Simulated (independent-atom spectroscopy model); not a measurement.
**YbCu₄Au: ion backscattering**

Material: YbCu₄Au, density 11.753 g/cm³ (from a DFT-relaxed cell). Simulated ion backscattering from a thin film (Rutherford cross sections with L'Ecuyer screening, mean atomic weights, no energy loss or resonances); ideal resolution, and atoms about as light as the ion give no peak.

Conditions: 1.5 MeV ⁴He ions, scattering angle 160°.

```tsv
energy (keV)	assignment	relative intensity	kinematic factor	cross section (b/sr)
1174	Cu	54.4	0.7830	2.03
1371	Yb	78.8	0.9142	11.8
1386	Au	100.0	0.9242	14.9
```

**Question.** How do the shares of the listed intensity compare with the atomic fractions?

**Answer.** Au: 42.9 % of the intensity, 16.7 % of the atoms; Yb: 33.8 % of the intensity, 16.7 % of the atoms; Cu: 23.3 % of the intensity, 66.7 % of the atoms. The Rutherford cross section grows roughly as Z².
